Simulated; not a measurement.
The relaxed structure here is a generated cell of AlP: the first start was made by a random draw of sites in a space group, and the end was not matched to a known phase here, so it may be hypothetical. Known forms of AlP include space group No. 216.

One stationary structure of AlP. Space group I-4m2 (No. 119). Calculation: PBEsol (plane waves to 420 eV, PAW, scalar-relativistic).

Space group I-4m2 (No. 119); a = b = 2.693 Å, c = 8.905 Å, α = β = γ = 90.00°

| atom | site | symmetry | x | y | z |
|---|---|---|---|---|---|
| Al | 2d | -4m2 | 0.5000 | 0.0000 | 0.2500 |
| P | 2b | -4m2 | 0.0000 | 0.0000 | 0.5000 |
(The calculation used a cell of 2 atoms; values per cell refer to that cell.)

```yaml
volume_per_atom: 16.15 Å³
band_gap: no gap (metallic)
Density of states at the Fermi level: about 0.48 states/eV/atom (0.05 eV Fermi–Dirac broadening, 24×24×24 k-mesh)
shortest_distances: Al–P 2.60 Å; Al–Al 2.69 Å; P–P 2.69 Å
k-mesh: 24×24×24
```

Band energies at high-symmetry points (eV from the Fermi level; labels of this space group; no spin-orbit coupling), from −5 eV up to 1.8 eV:

```tsv
point	energies
Γ	–
X	-4.50 -4.12 -2.28 0.05 1.29
P	-4.39 -4.26 -2.36 1.05 1.21
N	-4.79 -2.94
M	1.38
S	-0.37 0.00
S0	-0.37 0.00
R	-4.44 -4.01 -2.78 0.38 1.60
```

No spin polarisation in the result.

The run could not lose the symmetry of its start, so the end can be a saddle point.

All atoms sit on sites fixed by symmetry, so only the cell could relax.
